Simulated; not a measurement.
A run. Input:

Input:
```yaml
crystal:
  lattice:
    - [3.1921965435, 0.0, 0.0]
    - [-1.5960982717, 2.7645233005, 0.0]
    - [0.0, 0.0, 12.0800601654]
  atoms:
    - { symbol: Si, position: [0.3333333333, 0.6666666667, 0.75] }
    - { symbol: Si, position: [0.6666666667, 0.3333333333, 0.25] }
    - { symbol: Ta, position: [0.3333333333, 0.6666666667, 0.0948830799] }
    - { symbol: Ta, position: [0.6666666667, 0.3333333333, 0.5948830799] }
    - { symbol: Ta, position: [0.6666666667, 0.3333333333, 0.9051169201] }
    - { symbol: Ta, position: [0.3333333333, 0.6666666667, 0.4051169201] }
    - { symbol: N, position: [0.0, 0.0, 0.0] }
    - { symbol: N, position: [0.0, 0.0, 0.5] }
kpoints:
  mp_grid: { grid: [15, 15, 4] }
  band_path:
    path:
      - [[0.0, 0.0, 0.0], [0.5, 0.0, 0.0], [0.3333333333, 0.3333333333, 0.0], [0.0, 0.0, 0.0], [0.0, 0.0, 0.5], [0.5, 0.0, 0.5], [0.3333333333, 0.3333333333, 0.5], [0.0, 0.0, 0.5]]  # Γ-M-K-Γ-A-L-H-A
      - [[0.5, 0.0, 0.5], [0.5, 0.0, 0.0]]  # L-M
      - [[0.3333333333, 0.3333333333, 0.5], [0.3333333333, 0.3333333333, 0.0]]  # H-K
    npoints: 12
basis: { xc_grid: 2 }
hamiltonian:
  xc: pbesol
  pseudopotentials: { paw: { folder: ./paw }, kind: paw }
scf:
  n_extra_bands: 16
  convergence: { dr2_threshold: 0.0000000001 }
  occupations: { method: gaussian, width: 0.05 }
checkpoint: { write: metal.run }
output:
  forces: true
  stress: true
  eigenvalues: true
  cutoff_correction: 700 eV
  dos:
    e_range: [-15.0, 12.0]
    de: 0.05
    nscf_kmesh: { grid: [22, 22, 6] }
    projected: { site_lists: { cell: [N, Si, Ta] } }
```

Output (shortened):

```
Pseudopotential: Si, paw, valence charge 4
Pseudopotential: Ta, paw, valence charge 13
Pseudopotential: N, paw, valence charge 5
Functional definition: PBEsol
Crystal: 8 atoms, lattice volume = 106.605 Å³
Basis set: ecut = 420 eV, 2105 PW (Γ), exchange–correlation on 48×48×162 points (8 copies of the dense FFT grid, shifted against one another)
Bands: 51, of which v1, the nominal top of the filled ones, is band 35 counted from 1 (34 counted from 0)
Symmetry: 24 space group operations
Space group: P63/mmc (ITA 194), of the structure as read, at distance tolerance 4.7e-5 Å
k-points: 81 of 900
SCF iter   1: F=—  HF=-41237.422456 eV  |F-HF|=—  |Δ(HF+E_count)|=         —  Δρ=5.71e-2  dr2=1.26e1  ethr=3.10e-3  ⟨swp⟩=5.7  Hψ=17592  notcnv=0  defer=73
preconditioner: auto → Kerker (q_TF=auto, 2.544 Å⁻¹)
SCF iter   2: F=—  HF=-41235.937863 eV  |F-HF|=—  |Δ(HF+E_count)|=    1.48e0  Δρ=2.92e-2  dr2=3.87e0  ethr=3.10e-3  ⟨swp⟩=2.2  Hψ=5664  notcnv=0  defer=741
SCF iter   3: F=—  HF=-41235.291437 eV  |F-HF|=—  |Δ(HF+E_count)|=   6.46e-1  Δρ=6.39e-3  dr2=8.65e-2  ethr=3.10e-3  ⟨swp⟩=2.4  Hψ=5048  notcnv=0  defer=736
SCF iter   4: F=—  HF=-41235.266175 eV  |F-HF|=—  |Δ(HF+E_count)|=   2.53e-2  Δρ=1.39e-3  dr2=3.89e-3  ethr=1.24e-4  ⟨swp⟩=2.6  Hψ=6305  notcnv=0  defer=739
SCF iter   5: F=—  HF=-41235.265179 eV  |F-HF|=—  |Δ(HF+E_count)|=   9.96e-4  Δρ=2.94e-4  dr2=1.23e-4  ethr=5.55e-6  ⟨swp⟩=2.0  Hψ=4762  notcnv=0  defer=739
SCF iter   6: F=—  HF=-41235.265151 eV  |F-HF|=—  |Δ(HF+E_count)|=   2.77e-5  Δρ=3.98e-5  dr2=4.64e-6  ethr=1.75e-7  ⟨swp⟩=2.0  Hψ=4770  notcnv=0  defer=739
SCF iter   7: F=—  HF=-41235.265157 eV  |F-HF|=—  |Δ(HF+E_count)|=   5.38e-6  Δρ=8.86e-6  dr2=1.19e-7  ethr=6.63e-9  ⟨swp⟩=2.0  Hψ=5022  notcnv=0  defer=739
SCF iter   8: F=—  HF=-41235.265157 eV  |F-HF|=—  |Δ(HF+E_count)|=   1.80e-8  Δρ=1.47e-6  dr2=4.22e-9  ethr=1.70e-10  ⟨swp⟩=2.0  Hψ=5279  notcnv=0  defer=739
SCF iter   9: F=-41235.265157 eV  HF=-41235.265157 eV  |F-HF|=1.46e-11  |Δ(HF+E_count)|=  3.86e-10  Δρ=2.01e-7  dr2=5.15e-11  ethr=1.00e-12  ⟨swp⟩=10.5  Hψ=22632  notcnv=0
SCF 1 converged in 9 iterations: F = -41235.265157 eV  dr2 = 5.15e-11
NSCF: frozen V_eff on 111 k-points
NSCF: frozen V_eff on 208 k-points
SCF converged after 9 iterations
Free energy (F): -41235.265157 eV
Harris-Foulkes:  -41235.265157 eV  (|F-HF|=1.46e-11)
Internal energy: -41235.261176 eV  (E = F + TS)
E sigma→0 (E₀):  -41235.263167 eV
Entropy (-TS):   -0.003980 eV (-0.498 meV/atom)
Estimated correction to a cutoff of 700 eV: -0.010680 eV
Fermi energy:    17.813298 eV
--- Per-component energies (eV) ---
  E_band       = -384.414176
  E_kinetic    = 1925.254773
  E_local      = -3531.503619  (includes V_loc(G=0)·N_el)
  E_nonlocal   = 81.421297
  E_hartree    = 1396.400888
  E_xc         = -1511.662320
  E_vxc        = -1188.428852  (∫ρ·V_xc dr)
  E_paw        = -33967.687626  (= ΣΔE_a)
  E_vpaw       = -463.961452  (= ΣTr[D̂ρ^β])
  E_aug_tail   = 0.002005  (compensation charges beyond the density's cutoff)
  E_ewald      = -5628.460744
  E_core_change = 0.974170  (= ΣΔE_core)
  E_smearing   = -0.003980  (= −TS)
  E_closure    =  0.000000  (closes the sum)
  Σ components = -41235.265157   (vs F -41235.265157, Δ=0.00e0)
  [band-id]    e_kinetic+e_local+e_nonlocal+2·e_hartree+e_vxc+e_vpaw+e_augmentation_tail = -384.414072   (vs E_band -384.414176, Δ=1.04e-4)
--- Forces (eV/Å), atoms counted from 1 ---
  atom   1  Si     0.00000000     0.00000000     0.00000000
  atom   2  Si     0.00000000     0.00000000     0.00000000
  atom   3  Ta     0.00000000     0.00000000     0.00021351
  atom   4  Ta     0.00000000     0.00000000     0.00021351
  atom   5  Ta     0.00000000     0.00000000    -0.00021351
  atom   6  Ta     0.00000000     0.00000000    -0.00021351
  atom   7  N      0.00000000     0.00000000     0.00000000
  atom   8  N      0.00000000     0.00000000     0.00000000
  max |Σ_I F_I| component: 1.53e-16 eV/Å
--- Stress (GPa, compression-positive) ---
       -0.001249       0.000000       0.000000
        0.000000      -0.001249       0.000000
        0.000000       0.000000       0.003428
  P = ⅓ Tr σ = 0.0003 GPa (0.003 kbar)
--- Band table (eV; the first three rows and the last of 81) ---
  k-point 0: bands = ["-50.7693", "-50.7687", "-50.7100", "-50.7094", "-17.7525", "-17.7184", "-17.1696", "-17.1696", "-17.1675", "-17.1675", "-17.1050", "-17.0715", "-17.0715", "-17.0694", "-17.0694", "-17.0662", "0.3567", "0.4318", "6.6304", "7.3361", …
  k-point 1: bands = ["-50.7692", "-50.7688", "-50.7099", "-50.7095", "-17.7478", "-17.7237", "-17.1693", "-17.1693", "-17.1678", "-17.1678", "-17.0990", "-17.0716", "-17.0712", "-17.0712", "-17.0697", "-17.0697", "0.3675", "0.4206", "6.7056", "7.1838", …
  k-point 2: bands = ["-50.7690", "-50.7690", "-50.7097", "-50.7097", "-17.7360", "-17.7360", "-17.1686", "-17.1686", "-17.1686", "-17.1686", "-17.0851", "-17.0851", "-17.0705", "-17.0705", "-17.0705", "-17.0705", "0.3938", "0.3938", "6.9127", "6.9127", …
  k-point 80: bands = ["-50.7098", "-50.7098", "-50.7092", "-50.7092", "-17.6409", "-17.6409", "-17.5964", "-17.5964", "-17.5897", "-17.5897", "-17.3360", "-17.3360", "-17.1643", "-17.1643", "-17.1461", "-17.1461", "1.1846", "1.1846", "9.9191", "9.9191", …
```

Cost: around 2.3 core-minutes (rough) on shared cores.

Space group P6_3/mmc. The start of the workflow was typed in or built on a structure type; neither database checked (COD, Materials Project) lists it. Its standing as an ambient phase is unchecked. Symmetry was held in the PBEsol relaxation; whether a distortion lowers the energy is not shown. The run is not spin-polarised. Scalar-relativistic: spin–orbit coupling is off unless named, which matters more the heavier the elements.

Potentials: the earlier of the program's two PAW sets. The files were generated under PBE; for other functionals the program regenerates the frozen cores, and for LDA and PBEsol the local potential too.

The program is a plane-wave DFT code.
